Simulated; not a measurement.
The relaxed structure here is a generated cell of TiCo: the first start was made by placing the elements on the sites of a structure type, and the end was not matched to a known phase here, so it may be hypothetical. Known forms of TiCo include space group No. 221.

One stationary structure of TiCo. These are PBE (plane waves to 420 eV, PAW, scalar-relativistic) values and carry that method's errors.

```
CELL_PARAMETERS angstrom
      3.76234     0.00000     0.00000
     -1.88117     3.25828     0.00000
      0.00000     0.00000     5.25037
ATOMIC_POSITIONS crystal
  Ti 0.66667 0.33333 0.32074
  Ti 0.33333 0.66667 0.67926
  Co 0.66667 0.33333 0.84201
  Co 0.33333 0.66667 0.15799
```

Problem. Find the space group and the Wyckoff positions (tolerance 0.01 Å).

Solution. Space group P-3m1 (No. 164); a = 3.7623 Å, b = 3.7623 Å, c = 5.2504 Å, α = 90.00°, β = 90.00°, γ = 120.00°

| atom | site | symmetry | x | y | z |
|---|---|---|---|---|---|
| Ti | 2d | 3m. | 0.6667 | 0.3333 | 0.3207 |
| Co | 2d | 3m. | 0.3333 | 0.6667 | 0.1580 |

Problem. Give the shortest distances between elements (the closest pairs, up to four, under 3.6 Å).

Solution. Co–Ti 2.33 Å; Co–Co 2.73 Å; Ti–Ti 2.87 Å.

```yaml
volume_per_atom: 16.09 Å³
density: 5.51 g/cm³
band_gap: zero (metallic)
Density of states at the Fermi level: about 0.79 states/eV/atom (0.05 eV Fermi–Dirac broadening, 14×14×9 k-mesh)
```

No spin polarisation in the result. A magnetic state may lie lower.

The run could not lose the symmetry of its start, so the end can be a saddle point.

It was reached from a disturbed copy of a P6₃/mmc (No. 194) cell, against which it lies -0.19 eV/atom.
